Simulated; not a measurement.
Here is the system:

NaCl:
```yaml
crystal:
  lattice:
    - [0.00000, 2.82604, 2.82604]
    - [2.82604, 0.00000, 2.82604]
    - [2.82604, 2.82604, 0.00000]
  atoms:
    - { symbol: Na, position: [0.00000, 0.00000, 0.00000] }
    - { symbol: Cl, position: [0.50000, 0.50000, 0.50000] }
```

This is the HSE06-relaxed structure.

Q: All from HSE06 in a plane-wave PAW code, unless another level is named. Predict the Bader charges.

A: Na +0.88, Cl -0.88 e.

Space group Fm-3m (rock salt). The cell was relaxed with HSE06 under the symmetry of its start.

Potentials: the earlier of the program's two PAW sets. The files were generated under PBE; for other functionals the program regenerates the frozen cores, and for LDA and PBEsol the local potential too.
